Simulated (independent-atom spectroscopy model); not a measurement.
**Angle-resolved photoemission from 1.1 nm Sc on SrTiO₃**

Simulated: angle-resolved photoelectron peak ratio of a uniform film on a substrate, with effective attenuation lengths from TPP-2M inelastic mean free paths (nominal band gaps) corrected for elastic scattering by the single-scattering albedo, Dirac-Hartree-Slater cross sections, magic-angle geometry in the dipole approximation. Angles are from the surface normal. Film Sc (2.91 g/cm³) on SrTiO₃ (5.12 g/cm³), photon energy 1486.7 eV, peaks Sc 2p3/2 (film) and O 1s (substrate).

Attenuation lengths: 2.40 nm for the film peak in the film, 2.14 nm for the substrate peak in the film and 1.58 nm in the substrate.

The ratio is R = R∞·[1 − exp(−d/(L_f cos θ))]/exp(−d/(L_s cos θ)), with L_f and L_s the first two lengths and R∞ = 1.658 the ratio of the bulk signals, which holds the third.

```
emission angle (°)  film/substrate ratio
                 0                  1.02
                10                  1.04
                20                  1.11
                30                  1.23
                40                  1.46
                45                  1.64
                50                  1.88
                55                  2.24
```
